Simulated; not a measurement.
VSi2 (space group P6_422)

```xyz
9
Lattice="4.5661 0.0000 0.0000 -2.2830 3.9543 0.0000 0.0000 0.0000 6.3662" Properties=species:S:1:pos:R:3 pbc="T T T"
V     -1.1415     1.9772     2.1221
V      2.2830     0.0000     0.0000
V      1.1415     1.9772     4.2441
Si     2.2830     2.6665     0.0000
Si    -1.1677     3.3104     4.2441
Si     1.1153     0.6439     2.1221
Si     0.0000     1.2879     0.0000
Si     3.4508     0.6439     4.2441
Si     1.1677     3.3104     2.1221
```

Equation-of-state scan: isotropic scaling of the cell above, V₀ being its volume. The atoms relax within the cell's symmetry.

These are PBE (plane waves to 420 eV, PAW, scalar-relativistic) values and carry that method's errors. k mesh 12×12×8 (Γ-centred), Fermi-Dirac smearing 0.05 eV. Energies are smeared free energies. Compression counts positive. With the shape held, the modulus is that of even scaling; a crystal free to change shape is softer. VSi2 is run without spin polarisation. VSi2 was relaxed with its symmetry unable to fall. ΔE is measured from the relaxed starting cell.

```
V/V₀   ΔE (meV/atom)  P (GPa)
-----  -------------  -------
0.840            243     44.3
0.880            126     29.5
0.920             52     17.5
0.960             12      7.8
1.000              0      0.0
1.040             10     -6.3
1.080             39    -11.4
1.120             82    -15.4
1.160            136    -18.7
```

Summary:

```
Property                                                                       Value
---------------------------------------------------------------------  -------------
Pressure at the smallest volume                                             44.3 GPa
Energy cost of the largest compression                                  243 meV/atom
Energy cost of the largest expansion                                    136 meV/atom
Bulk modulus at fixed cell shape B₀ (third-order Birch-Murnaghan fit)        174 GPa
Pressure derivative B₀′ (fit)                                                    4.3
Equilibrium volume of the fit                                          12.77 Å³/atom
Pressure for 5 % compression (fit)                                          10.0 GPa
```

The 9 points together took around 9 core-minutes (rough).

(Under strain, the slope of the energy per volume gives the stress and its curvature an elastic modulus.)
